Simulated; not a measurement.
LaZnSbO:
```
LaZnSbO
1.0
    4.22791     0.00000     0.00000
    0.00000     4.22791     0.00000
    0.00000     0.00000     9.60202
La Zn Sb O
2 2 2 2
Cartesian
  0.00000   2.11396   8.44633
  2.11396   0.00000   1.15569
  0.00000   0.00000   4.80101
  2.11396   2.11396   4.80101
  2.11396   0.00000   6.50488
  0.00000   2.11396   3.09714
  2.11396   2.11396   0.00000
  0.00000   0.00000   0.00000
```

Relaxed with r²SCAN. Special points in fractions of this cell's reciprocal vectors: Γ (0.000, 0.000, 0.000); X (0.000, 0.500, 0.000); M (0.500, 0.500, 0.000); Z (0.000, 0.000, 0.500); R (0.000, 0.500, 0.500); A (0.500, 0.500, 0.500).

### Question
List the band energies nearest the valence-band maximum at these points for plane-wave PAW r²SCAN with spin–orbit coupling.

### Answer
In eV from the valence-band maximum; about four levels below and three above (degenerate sets whole), none deeper than 8.9 eV; points with the same levels are listed once.

```json
[
 {"k": "Γ", "below": "-0.33 -0.33 0.00 0.00", "above": "0.01 0.01 1.32 1.32"},
 {"k": "X", "below": "-0.94 -0.94 -0.94 -0.94", "above": "1.71 1.71 1.71 1.71"},
 {"k": "M", "below": "-3.05 -3.05 -3.05 -3.05", "above": "0.89 0.89 0.89 0.89"},
 {"k": "Z", "below": "-0.51 -0.51 -0.11 -0.11", "above": "0.12 0.12 1.33 1.33"},
 {"k": "R", "below": "-0.91 -0.91 -0.91 -0.91", "above": "1.53 1.53 1.53 1.53"},
 {"k": "A", "below": "-2.95 -2.95 -2.95 -2.95", "above": "0.97 0.97 0.97 0.97"}
]
```

Space group P4/nmm. The first step of the workflow began from a Materials Project structure, measured or hypothetical; the Crystallography Open Database copy checked does not list it. Whether it is the stable phase at ambient conditions was not checked. The cell was relaxed with r²SCAN under the symmetry of its start. An r²SCAN elastic calculation on it gave a negative shear constant C44 (-3.9 GPa), so this symmetric structure may be unstable against shear.

Potentials: the later of the program's two PAW sets.
